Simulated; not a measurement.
One stationary structure of Ga. Calculation: PBEsol (plane waves to 420 eV, PAW, scalar-relativistic).

```cif
data_Ga4
_chemical_formula_sum 'Ga4'
_space_group_name_H-M_alt 'P 1'
_space_group_IT_number 1
_cell_length_a 4.40459
_cell_length_b 4.40459
_cell_length_c 4.48940
_cell_angle_alpha 90.000
_cell_angle_beta 90.000
_cell_angle_gamma 118.874
loop_
_space_group_symop_operation_xyz
  'x, y, z'
loop_
_atom_site_label
_atom_site_type_symbol
_atom_site_fract_x
_atom_site_fract_y
_atom_site_fract_z
_atom_site_occupancy
Ga1 Ga 0.34400 0.65600 0.58403 1
Ga2 Ga 0.65600 0.34400 0.41597 1
Ga3 Ga 0.84400 0.15600 0.91597 1
Ga4 Ga 0.15600 0.84400 0.08403 1
```

Task: Determine the symmetry and give the standard cell with its independent sites.

Result: Space group Cmce (No. 64); a = 4.479 Å, b = 7.585 Å, c = 4.489 Å, α = 90.00°, β = 90.00°, γ = 90.00°

| atom | site | symmetry | x | y | z |
|---|---|---|---|---|---|
| Ga | 8f | m.. | 0.0000 | 0.3440 | 0.4160 |

This is the AFLOW prototype A_oC8_64_f (A11, as in Ga).

Task: Give the shortest distances between elements (the closest pairs, up to four, under 3.6 Å).

Result: Ga–Ga 2.48 Å.

| Quantity | Value |
|---|---|
| Volume per atom | 19.07 Å³ |
| Band gap | zero (metallic) |
| Density of states at the Fermi level | about 0.19 states/eV/atom (0.05 eV Fermi–Dirac broadening, 12×12×10 k-mesh) |

No spin polarisation in the result.

The run could not lose the symmetry of its start.
